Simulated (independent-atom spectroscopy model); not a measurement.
Calculated for a thin film: kinematic factor at the mean atomic weight, Rutherford cross section in the laboratory frame with L'Ecuyer screening, area = atoms × cross section. Energy loss, isotope splitting and nuclear resonances are left out, resolution is ideal, and atoms about as light as the ion give no peak. Conditions: 1 MeV ⁴He ions, scattering angle 160°.

Problem. Which composition gives this spectrum?

| energy (keV) | relative intensity |
| --- | --- |
| 221 | 0.95 |
| 768 | 53.9 |
| 906 | 100.0 |

In this model the signal per atom, relative to the largest, is 0.00474 for the peak at 221, 0.180 for the peak at 768, 1.00 for the peak at 906.

A. GdCo₄B
B. GdCo₄B₄
C. GdCoB₄
D. GdCo₃B₂

Solution. D. Assignments: 221 B, 768 Co, 906 Gd. Intensity over signal per atom gives B 0.95/0.00474 ≈ 200, Co 53.9/0.180 ≈ 300, Gd 100.0/1.00 ≈ 100, in the ratio 2 : 3 : 1.
